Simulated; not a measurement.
A comparison from first-principles data. A cold calorimeter or bolometer resolves small energies when its absorber holds little heat, and in an insulator that falls as (T/Θ)³.

The yardstick is Si. A cube of 1 mm edge at 0.3 K; all rows have a gap at this level.

Computed with a plane-wave PAW program. Debye temperature: PBE, elastic tensor, Hill average; volume per atom, density: PBE, relaxed cell.

Model phases, started by placing the elements on a structure type or from a typed cell, with no claim that they are known: 4H-GaN; 4H-BN. Runs started from generated or typed cells of the structure named: GaP; diamond; Si; AlN. Of the phases: diamond is metastable against graphite at zero pressure. Over 15 meV/atom above the lowest phase of their formula at hand: AlN (24 meV/atom, r²SCAN), 4H-BN (68 meV/atom, r²SCAN; the lowest phase there is a layered one, run without a dispersion term, so this figure is no safe measure of stability). Spin–orbit coupling is left out unless named.

Definitions used: C per volume = 1944 J/(K·mol)(T/Θ)³/(0.6022 V) = 3228 (T/Θ)³/V; thermodynamic noise = √(k_B T² C_total); relative noise = noise/noise_ref.

```tsv
crystal	Debye temperature (K)	V (Å³/atom)	density (g/cm³)	C (J/K per cm³)	noise (eV)	noise (relative)
GaP (zinc blende)	428	20.86	4.01	…	…	…
diamond	2210	5.69	3.50	…	…	…
4H-GaN	608	11.76	5.91	3.297e-8	39.95	1.39
MgH2 (rutile)	740	10.25	1.42	2.098e-8	31.87	1.11
Si (diamond type), reference	630	20.46	2.28	1.704e-8	28.72	1.00
AlN (zinc blende)	919	10.67	3.19	1.052e-8	22.57	0.79
Be2C (Fm-3m)	1660	6.76	2.46	2.819e-9	11.68	0.41
K2S (anti-fluorite)	238	34.63	1.76	1.867e-7	95.07	3.3
4H-BN	1890	5.96	3.46	…	…	…
```

Problem. Complete the blanks.

Solution. 
- GaP: C = 3228 × (0.3/428)³/20.86 = 5.329e-8 J/K per cm³; noise: 0.3 × √(1.3806×10⁻²³ × 5.329e-8 × 0.00100)/1.602×10⁻¹⁹ = 50.79 eV; relative noise: 50.79/28.72 = 1.77.
- 4H-BN: C = 3228 × (0.3/1890)³/5.96 = 2.166e-9 J/K per cm³; noise: 0.3 × √(1.3806×10⁻²³ × 2.166e-9 × 0.00100)/1.602×10⁻¹⁹ = 10.24 eV; relative noise: 10.24/28.72 = 0.36.
- diamond: C = 3228 × (0.3/2210)³/5.69 = 1.419e-9 J/K per cm³; noise: 0.3 × √(1.3806×10⁻²³ × 1.419e-9 × 0.00100)/1.602×10⁻¹⁹ = 8.289 eV; relative noise: 8.289/28.72 = 0.29.

By relative noise (lowest first): diamond (0.29 ± 0.027), 4H-BN (0.36 ± 0.033), Be2C (0.41 ± 0.037), AlN (0.79 ± 0.072), Si (1.00 ± 0.092) ≈ MgH2 (1.11 ± 0.10), 4H-GaN (1.39 ± 0.13), GaP (1.77 ± 0.16), K2S (3.3 ± 0.31). The ± follows from allowances picked for this note (Debye temperature 6 %, volume per atom 4 %), carried to first order and added in quadrature, each row's own inputs moving alone; ≈ joins neighbours closer than their two ± added in quadrature. At the edge of that rule, so that a last digit could turn the call: 4H-BN and Be2C. 4 of the 8 others clearly beat the reference on this figure.

Θ comes from averaged elastic constants. Free carriers, two-level defects, nuclear spins and metal films add heat capacity that the Debye law lacks. Where several phases of a formula are at hand, those over 0.1 eV/atom above the lowest were not drawn (by r²SCAN where it compared them, else by the largest value; a layered or molecular lowest phase counts only with a dispersion term); other phases could lie lower still. Each row is the phase named, which need not be the stable one under ambient conditions. The rows are a sample and no shortlist: familiar crystals first, some related and some not, whatever their agreement with measurement; tables with many equal figures were not kept. Limits of the draw: gap over 1 eV but for Si, Ge and GaAs, no magnets; for moduli and speeds, an anisotropy index under 2.5, no layered crystals; no unfamiliar magnets, and cubic perovskites only if shown or known to be stable. As a rule kept out of such tables: 4f compounds, open-shell compounds run without a Hubbard term, cells found unstable in the tests at hand, cells close to a higher symmetry, and runs set to a pressure or over 12 % in volume from the crystal's fullest run.
